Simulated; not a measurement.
Input:

Input:
```yaml
crystal:
  lattice:
    - [3.335, -2.24, 0.0]
    - [3.335, 2.24, 0.0]
    - [0.0, 0.0, 8.72]
  atoms:
    - { symbol: Br, position: [0.635, 0.365, 0.39] }
    - { symbol: Br, position: [0.865, 0.135, 0.89] }
    - { symbol: Br, position: [0.135, 0.865, 0.11] }
    - { symbol: Br, position: [0.365, 0.635, 0.61] }
kpoints:
  mp_grid: { grid: [7, 7, 3] }
basis: { xc_grid: 2 }
hamiltonian:
  xc: pbe
  dispersion: d3bj
  pseudopotentials: { paw: { folder: ./paw }, kind: paw }
scf:
  occupations: { method: gaussian, width: 0.05 }
relax:
  f_tol: 0.02
  max_steps: 150
  cell: {}
output: { eigenvalues: true }
```

Output (shortened):

```
Pseudopotential: Br, paw, valence charge 7
Functional definition: PBE
Crystal: 4 atoms, lattice volume = 130.284 Å³
Basis set: ecut = 420 eV, 2565 PW (Γ), exchange–correlation on 54×54×120 points (8 copies of the dense FFT grid, shifted against one another)
Bands: 18, of which v1, the nominal top of the filled ones, is band 14 counted from 1 (13 counted from 0)
Symmetry: 8 space group operations
Space group: Cmce (ITA 64), of the structure as read, at distance tolerance 5.1e-5 Å
k-points: 32 of 147
SCF 1 converged in 7 iterations: F = -11133.409870 eV  dr2 = 7.08e-9
relax step   1: F+E_penalty+E_count = -11133.40986950 eV  Δ(F+E_penalty+E_count) = +0.000e0 eV  max|allowed force component| = 1.061e0 eV/Å  Δτ_max = 0.0000 Å  P = +1.619 GPa  Ω = 130.284 Å³  (7 SCF iters, dr2 threshold 1.00e-7 eV, accepted)
Crystal: 4 atoms, lattice volume = 123.276 Å³
Basis set: ecut = 420 eV, 2449 PW (Γ), exchange–correlation on 54×54×120 points (8 copies of the dense FFT grid, shifted against one another)
SCF 2 converged in 6 iterations: F = -11133.552122 eV  dr2 = 1.17e-8
relax step   2: F+E_penalty+E_count = -11133.55212162 eV  Δ(F+E_penalty+E_count) = -1.423e-1 eV  max|allowed force component| = 2.858e-1 eV/Å  Δτ_max = 0.0850 Å  P = +1.030 GPa  Ω = 123.276 Å³  energy of the carried Pulay correction = +2.457e-4 eV  (6 SCF …
Crystal: 4 atoms, lattice volume = 124.035 Å³
SCF 3 converged in 6 iterations: F = -11133.587993 eV  dr2 = 1.99e-9
relax step   3: F+E_penalty+E_count = -11133.58799334 eV  Δ(F+E_penalty+E_count) = -3.587e-2 eV  max|allowed force component| = 6.808e-2 eV/Å  Δτ_max = 0.0448 Å  P = -0.019 GPa  Ω = 124.035 Å³  energy of the carried Pulay correction = +2.184e-4 eV  (6 SCF …
Crystal: 4 atoms, lattice volume = 122.451 Å³
Basis set: ecut = 420 eV, 2369 PW (Γ), exchange–correlation on 54×54×120 points (8 copies of the dense FFT grid, shifted against one another)
SCF 4 converged in 6 iterations: F = -11133.596747 eV  dr2 = 2.33e-10
relax step   4: F+E_penalty+E_count = -11133.59674663 eV  Δ(F+E_penalty+E_count) = -8.753e-3 eV  max|allowed force component| = 1.719e-2 eV/Å  Δτ_max = 0.0271 Å  P = +0.092 GPa  Ω = 122.451 Å³  energy of the carried Pulay correction = +2.755e-4 eV  (6 SCF …
Crystal: 4 atoms, lattice volume = 123.140 Å³
Basis set: ecut = 420 eV, 2381 PW (Γ), exchange–correlation on 54×54×120 points (8 copies of the dense FFT grid, shifted against one another)
SCF 5 converged in 6 iterations: F = -11133.597756 eV  dr2 = 2.20e-11
relax step   5: F+E_penalty+E_count = -11133.59775630 eV  Δ(F+E_penalty+E_count) = -1.010e-3 eV  max|allowed force component| = 2.388e-2 eV/Å  Δτ_max = 0.0005 Å  P = +0.021 GPa  Ω = 123.140 Å³  energy of the carried Pulay correction = +2.506e-4 eV  (6 SCF …
Crystal: 4 atoms, lattice volume = 124.315 Å³
Basis set: ecut = 420 eV, 2401 PW (Γ), exchange–correlation on 54×54×120 points (8 copies of the dense FFT grid, shifted against one another)
SCF 6 converged in 6 iterations: F = -11133.594073 eV  dr2 = 5.38e-9
relax step   6: F+E_penalty+E_count = -11133.59407276 eV  Δ(F+E_penalty+E_count) = +3.684e-3 eV  max|allowed force component| = 6.402e-2 eV/Å  Δτ_max = 0.0494 Å  P = -0.012 GPa  Ω = 124.315 Å³  energy of the carried Pulay correction = +2.084e-4 eV  (6 SCF …
Crystal: 4 atoms, lattice volume = 124.084 Å³
Basis set: ecut = 420 eV, 2409 PW (Γ), exchange–correlation on 54×54×120 points (8 copies of the dense FFT grid, shifted against one another)
SCF 7 converged in 8 iterations: F = -11133.599027 eV  dr2 = 2.29e-12
relax step   7: F+E_penalty+E_count = -11133.59902694 eV  Δ(F+E_penalty+E_count) = -1.271e-3 eV  max|allowed force component| = 1.733e-3 eV/Å  Δτ_max = 0.0117 Å  P = -0.001 GPa  Ω = 124.084 Å³  energy of the carried Pulay correction = +2.167e-4 eV  (8 SCF iters, accepted)
Crystal: 4 atoms, lattice volume = 124.278 Å³
SCF 8 converged in 6 iterations: F = -11133.599132 eV  dr2 = 2.17e-11
relax step   8: F+E_penalty+E_count = -11133.59913175 eV  Δ(F+E_penalty+E_count) = -1.048e-4 eV  max|allowed force component| = 1.044e-3 eV/Å  Δτ_max = 0.0018 Å  P = -0.002 GPa  Ω = 124.278 Å³  energy of the carried Pulay correction = +2.098e-4 eV  (6 SCF iters, accepted)
Crystal: 4 atoms, lattice volume = 124.278 Å³
Basis set: ecut = 420 eV, 2409 PW (Γ), exchange–correlation on 60×60×120 points (8 copies of the dense FFT grid, shifted against one another)
SCF 9 converged in 8 iterations: F = -11133.598893 eV  dr2 = 5.84e-17
relax step   9: F+E_penalty+E_count = -11133.59889305 eV  Δ(F+E_penalty+E_count) = +2.387e-4 eV  max|allowed force component| = 9.316e-4 eV/Å  Δτ_max = 0.0000 Å  P = -0.001 GPa  Ω = 124.278 Å³  stress off target by 1.01e-2 GPa  SCF on the basis re-selected at …
SCF converged after 8 iterations
Stability not checked: this state was not tested for a lower state beside it, because too few of the mixer's solves of this state at the end of the SCF gave a …
Free energy (F): -11133.598893 eV
Harris-Foulkes:  -11133.598893 eV  (|F-HF|=1.82e-12)
Internal energy: -11133.598893 eV  (E = F + TS)
E sigma→0 (E₀):  -11133.598893 eV
Fermi energy:    3.158374 eV
--- Per-component energies (eV) ---
  E_band       = -89.746934
  E_kinetic    = 519.890060
  E_local      = -791.365017  (includes V_loc(G=0)·N_el)
  E_nonlocal   = 207.366319
  E_hartree    = 212.499334
  E_xc         = -782.014816
  E_vxc        = -428.525742  (∫ρ·V_xc dr)
  E_paw        = -9255.881840  (= ΣΔE_a)
  E_vpaw       = -22.111216  (= ΣTr[D̂ρ^β])
  E_aug_tail   = -0.000005  (compensation charges beyond the density's cutoff)
  E_ewald      = -1243.165495
  E_disp       = -0.927433  (pairwise vdW)
  E_smearing   =  0.000000  (= −TS)
  E_closure    = 0.000000  (closes the sum)
  Σ components = -11133.598893   (vs F -11133.598893, Δ=0.00e0)
--- Forces (eV/Å), atoms counted from 1 ---
  atom   1  Br     0.00000000    -0.00048274     0.00093162
  atom   2  Br     0.00000000     0.00048274     0.00093162
  atom   3  Br     0.00000000    -0.00048274    -0.00093162
  atom   4  Br     0.00000000     0.00048274    -0.00093162
  max |Σ_I F_I| component: 2.08e-17 eV/Å
--- Stress (GPa, compression-positive) ---
       -0.006974       0.000000       0.000000
        0.000000      -0.006531       0.000000
        0.000000       0.000000       0.010119
  P = ⅓ Tr σ = -0.0011 GPa (-0.011 kbar)
--- Band table (eV; the first three rows and the last of 32) ---
  k-point 0: bands = ["-13.4344", "-12.7515", "-11.3109", "-10.0653", "-2.6319", "-1.1100", "0.3786", "0.5854", "0.6806", "1.0592", "1.0788", "1.8954", "2.0584", "2.4952", "3.8608", "4.7702", "8.4358", "9.2648"]
  k-point 1: bands = ["-13.3109", "-12.9907", "-10.9439", "-10.3437", "-2.3122", "-1.5952", "0.5531", "0.7594", "0.8889", "0.9515", "1.0562", "1.6529", "2.1962", "2.4075", "3.9326", "4.3866", "8.7928", "9.2678"]
  k-point 2: bands = ["-13.3593", "-12.7327", "-11.2529", "-10.1388", "-2.6311", "-1.3359", "-0.1015", "0.1517", "0.5808", "0.9269", "1.5420", "1.9729", "2.1727", "2.3470", "3.8298", "4.6514", "8.9374", "9.6326"]
  k-point 31: bands = ["-13.0457", "-12.7812", "-10.7998", "-10.3363", "-2.2761", "-1.8271", "-1.1123", "-0.6723", "-0.1018", "0.5152", "1.0426", "1.1509", "1.6922", "1.9121", "4.0724", "4.3977", "10.2100", "10.7764"]
--- Relaxed structure (8 steps of the walk, 7 accepted, 1 SCFs on fresh bases) ---
  F+E_penalty+E_count = -11133.59889305 eV   max|allowed force component| = 9.316e-4 eV/Å   (the final SCF, on the basis selected at the relaxed cell)
  cell:  # Å, volume = 124.2777 Å³
    - [3.4940548837697807, -2.0748368416691756, 0.0]
    - [3.4940548837697807, 2.0748368416691756, 0.0]
    - [0.0, 0.0, 8.571353197332739]
  atoms:
    - { symbol: Br, position: [0.6511411358420943, 0.3488588641579057, 0.38082138751231576] }
    - { symbol: Br, position: [0.8488588641579056, 0.15114113584209443, 0.8808213875123156] }
    - { symbol: Br, position: [0.15114113584209443, 0.8488588641579056, 0.11917861248768419] }
    - { symbol: Br, position: [0.3488588641579057, 0.6511411358420943, 0.6191786124876842] }
```

Cost: around 30 core-seconds (rough) on shared cores.

The PBE+D3(BJ) relaxation kept the symmetry of its start. The substance is a gas or liquid at ambient conditions; this is its low-temperature solid. Spin–orbit coupling is left out wherever it is not named.

Potentials: the earlier of the program's two PAW sets.

The program is a plane-wave DFT code.
